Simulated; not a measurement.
# TiPt5 and its competing phases

Theory: DFT PBE, scalar-relativistic, plane waves, PAW. All cells share a 420 eV cutoff and Γ-centred k meshes spaced at most about 0.3 Å⁻¹ (about 0.25 or finer for metals, 2π included). No spin polarisation.

The zero of energy is the elements' standard structures at the same level; no fitted shifts are applied.

All energies are static (0 K, no zero-point motion). Spin–orbit coupling, which can matter for Pt, is left out.

The competitors are the elements and 5 reference phases of this chemical system (from databases or known types: Ti3Pt, Ti3Pt5, TiPt, TiPt3, TiPt8), relaxed at the same level; other known phases may be missing.

The candidate was reached from: random cell.

```cif
data_structure
_symmetry_space_group_name_H-M 'P 1'
_symmetry_Int_Tables_number 1
_cell_length_a 3.9121
_cell_length_b 3.9121
_cell_length_c 6.4511
_cell_angle_alpha 90.000
_cell_angle_beta 90.000
_cell_angle_gamma 90.000
_cell_volume 98.73
loop_
_atom_site_label
_atom_site_type_symbol
_atom_site_fract_x
_atom_site_fract_y
_atom_site_fract_z
_atom_site_occupancy
Ti1 Ti 0.50000 0.50000 0.50000 1
Pt1 Pt 0.00000 0.50000 0.20218 1
Pt2 Pt 0.50000 0.00000 0.20218 1
Pt3 Pt 0.00000 0.50000 0.79782 1
Pt4 Pt 0.50000 0.00000 0.79782 1
Pt5 Pt 0.00000 0.00000 0.50000 1
```

Problem. Where does it stand against these competitors?

Solution. Not stable. Its formation energy is -0.404 eV/atom. The lowest competing mixture at this composition is this:

| phase | space group | source | share of atoms | ΔE_f (eV/atom) |
| --- | --- | --- | --- | --- |
| TiPt3 | P-3m1 (No. 164) | COD | 0.4000 | -0.859 |
| TiPt8 | I4/mmm (No. 139) | Materials Project | 0.6000 | -0.449 |

The mixture lies at -0.613 eV/atom, and the candidate lies 0.21 eV/atom above it. The candidate matches no cell in the subsets of the Crystallography Open Database and the Materials Project at hand. A phase this far over the hull is unlikely to be made.
